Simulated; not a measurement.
AlN:
```
CELL_PARAMETERS angstrom
      0.00000     2.02226     2.02226
      2.02226     0.00000     2.02226
      2.02226     2.02226     0.00000
ATOMIC_POSITIONS crystal
  Al 0.00000 0.00000 0.00000
  N  0.50000 0.50000 0.50000
```

Relaxed with PBEsol. Special points in fractions of this cell's reciprocal vectors: Γ (0.000, 0.000, 0.000); X (0.500, 0.000, 0.500); U (0.625, 0.250, 0.625); K (0.375, 0.375, 0.750); L (0.500, 0.500, 0.500); W (0.500, 0.250, 0.750).

**Question.** List the band energies nearest the valence-band maximum at these points for DFT-PBEsol with PAW potentials.

**Answer.** In eV from the valence-band maximum; about four levels below and three above (degenerate sets whole), none deeper than 8.9 eV; … stands for higher levels left out; points with the same levels are listed once.

| k | below | above |
|---|---|---|
| Γ | 0.00 0.00 0.00 | 5.64 … |
| X | -7.43 -2.82 -2.82 | 4.55 5.13 13.97 |
| U | -6.57 -5.50 -2.31 | 5.77 9.16 12.70 |
| L | -8.35 -1.09 -1.09 | 6.04 10.90 10.90 |
| W | -5.75 -5.75 -3.94 | 8.05 10.59 10.59 |

Space group Fm-3m (rock salt). This is a known high-pressure phase of the composition, computed here at zero pressure and temperature. Symmetry was held in the PBEsol relaxation; whether a distortion lowers the energy is not shown. The volume moved by -16 % from the start of the relaxation.

Potentials: the earlier of the program's two PAW sets. The files were generated under PBE; for other functionals the program regenerates the frozen cores, and for LDA and PBEsol the local potential too.
